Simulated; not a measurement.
**Calculated ³³S NMR of the central transition for MoS2 under strain**

Cell: a COD entry, relaxed with PBE at fixed cell and then changed (z compressed by 2 %, ions relaxed).

```
CELL_PARAMETERS angstrom
3.14000 0.00000 0.00000
-1.57000 2.71932 0.00000
0.00000 0.00000 12.27940
ATOMIC_POSITIONS crystal
Mo 0.33333 0.66667 0.25000
Mo 0.66667 0.33333 0.75000
S 0.33333 0.66667 0.62209
S 0.66667 0.33333 0.12209
S 0.33333 0.66667 0.87791
S 0.66667 0.33333 0.37791
```

Sites (sets of like atoms) are named by element and the number of their first atom in this list.

Computed with an electronic-structure code: DFT, PBE, plane waves and PAW, scalar-relativistic, collinear spin, 420 eV cutoff, Γ-centred 16×16×4 k-points, Fermi–Dirac smearing 0.02 eV. Start moments as typed (μB): 2 on each Mo, none on the rest.

³³S has I = 3/2 and Q = -69.40 mb (Pyykkö 2018); at 9.4 T its Larmor frequency is ν₀ = 30.8 MHz. Only the quadrupole interaction is simulated: positions count from each site's isotropic chemical shift, and shift anisotropy, dipolar and J coupling are left out.

Simulated pattern of one S site (static powder, Gaussian broadening 7 kHz):

```
offset (kHz)  height
      -217.3       0
      -202.2      93
      -187.1     100
      -172.0      65
      -156.9      52
      -141.8      46
      -126.7      42
      -111.6      39
       -96.5      37
       -81.4      36
       -66.4      34
       -51.3      34
       -36.2      34
       -21.1      33
        -6.0      33
         9.1      26
        24.2      27
        39.3      30
        54.4      32
        69.5      37
        84.6      45
        99.7      71
       114.8      66
       129.8       0
```

(1) Which |C_Q| and η does the pattern imply?

## Answers

(1) The pattern spans 312 kHz before broadening and its centre of gravity is at -60.0 kHz, which fixes P_Q; the places of the horns and steps fix η. That gives P_Q = 8.59 MHz, |C_Q| = 8.59 MHz and η = 0.00. The sign of C_Q can't be read from the pattern.

An axis of threefold or higher order runs through S, so V_zz lies along it and η is zero.

Without spin–orbit coupling (the program notes it for Mo) the gradients can shift by some per cent, and by up to a factor of two, as the program warns. The start moments die out, and the run ends without spin.

The relaxation (4 steps) took 36 s of wall time (36 s of CPU time) and 0.89 GiB at its peak, on 1 thread of AMD EPYC 9R45 (Zen 5) (x86_64; 16 cores open to the job, memory cap 3.0 GiB, no GPU), a shared host with a load of 0.2 a core.
